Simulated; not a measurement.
In plane-wave PAW PBE, NiN₂ in the tetragonal phase (P4/mbm; Ni on 2a, N on 4h) relaxes to a = 4.517 Å, c = 2.598 Å. Ni has 8 nearest neighbours from 2.29 Å (cubic). Against the elements it lies at 0.73 eV/atom, with no fitted shifts.

Electronic character: metallic (no gap). The magnetic state found is ferromagnetic. The net moment is 0.08 μB per atom.

The start of the workflow was typed in or built on a structure type; neither database checked (COD, Materials Project) lists it. Its standing as an ambient phase is unchecked. The PBE relaxation kept the symmetry of its start; its stability against distortions is not shown here. Spin order of the final state: ferromagnetic, the only order run, not a proven ground state. The volume moved by 33 % from the start of the relaxation. Its formation energy is positive at this level, so the cell may be metastable or incomplete. No Hubbard U is applied. The references are the lowest solids computed at this level, not always the standard phases (solids in place of the gases).

Potentials: the earlier of the program's two PAW sets.
